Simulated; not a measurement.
Energy ranking of SrZrO2 structures

Level of theory: DFT PBE, scalar-relativistic, plane waves, PAW. All cells share a 420 eV cutoff and Γ-centred k meshes spaced at most about 0.3 Å⁻¹ (about 0.25 or finer for metals, 2π included). No spin polarisation.

Formation energies are uncorrected and refer to the elements' standard structures at the same level (O₂ as a molecule).

These are static total energies at zero pressure. Only the structures computed here compete, so a lower one can exist.

Invented guesses were relaxed alike, and ends that match in structure were merged. ΔE counts from the first row. Coordination counts O atoms around Sr and Zr (those within 1.25 times the shortest such distance or 1.15 times the sum of covalent radii, 1.27 where that leaves under three; the shortest distance is added where it exceeds 1.18 times the sum of covalent radii). The ends were matched against large subsets of the Crystallography Open Database and the Materials Project, so a missing match doesn't prove that a structure is unreported.

| # | reached from | type and space group | atoms | Å³/atom | coordination | ΔE (meV/atom) | gap on mesh (eV) | in databases | checks |
| --- | --- | --- | --- | --- | --- | --- | --- | --- | --- |
| 1 | SrFeO2 type (P4/mmm) | P4/mmm (No. 123) | 4 | 16.3 | Sr 8, Zr 4 | 0 | 0.00 | no match | no imaginary mode at Γ (other wave vectors untested) |
| 2 | random cell | Cmmm (No. 65) | 4 | 20.5 | Sr 2, Zr 4 | 358 | 0.00 | no match | - |
| 3 | CeGdN2 type (P4/mmm) | P4/mmm (No. 123) | 4 | 14.3 | Sr 6, Zr 6 | 405 | 0.00 | no match | - |
| 4 | random cell | P4/mmm (No. 123) | 4 | 15.4 | Sr 2, Zr 8 | 757 | 0.00 | no match | - |
| 5 | random cell | P6mm (No. 183) | 4 | 20.2 | Sr 6 from 3.2 Å, Zr 6 | 1293 | 0.00 | no match | - |
| 6 | random cell | P6/mmm (No. 191) | 8 | 40.5 | Sr 2, Zr 2 | 1305 | 0.00 | no match | - |

The lowest: Space group P4/mmm (No. 123), tetragonal, a = 4.226 Å, c = 3.645 Å. Around Sr lie 8 O at 2.79 Å and 8 Zr at 3.50 Å; around Zr lie 4 O at 2.11 Å and 8 Sr at 3.50 Å; O is surrounded by 2 Zr at 2.11 Å and 4 Sr at 2.79 Å. Its energy over the elements is −2.66 eV/atom. Whether it is stable depends on the other phases of the system, which aren't compared here. An observed structure of this formula, if there is one, may be missing.

```xyz
4
Lattice="4.2255 0.0000 0.0000 0.0000 4.2255 0.0000 0.0000 0.0000 3.6451" Properties=species:S:1:pos:R:3 pbc="T T T"
Sr    2.1128    2.1128    1.8225
Zr    0.0000    0.0000    0.0000
O     2.1128    0.0000    0.0000
O     0.0000    2.1128    0.0000
```

The second: Space group Cmmm (No. 65), orthorhombic, a = 6.730 Å, b = 7.426 Å, c = 3.284 Å. Around Sr lie 2 O at 2.41 Å, 2 Sr at 3.28 Å, 4 O at 3.61 Å, 4 Zr at 3.74 Å, 4 Zr at 4.06 Å and 4 O at 4.07 Å; Zr is surrounded by 4 O at 2.10 Å, 2 Zr at 3.28 Å, 4 Sr at 3.74 Å and 4 Sr at 4.06 Å; O has 2 Zr at 2.10 Å, 1 Sr at 2.41 Å and 1 O at 2.61 Å. Counting O atoms around Sr and Zr, the first has Sr 8, Zr 4 and the second has Sr 2, Zr 4. Shaken at random and relaxed again, row 1 came back. Cells without such a test can be saddle points.

```
CELL_PARAMETERS angstrom
3.36520 -3.71287 0.00000
3.36520 3.71287 0.00000
0.00000 0.00000 3.28423
ATOMIC_POSITIONS crystal
Sr 0.50000 0.50000 0.50000
Zr 0.00000 0.00000 0.00000
O 0.82408 0.17592 0.50000
O 0.17592 0.82408 0.50000
```

Some structure types and database cells were kept out of the candidates from the start, so a known form may be missing.
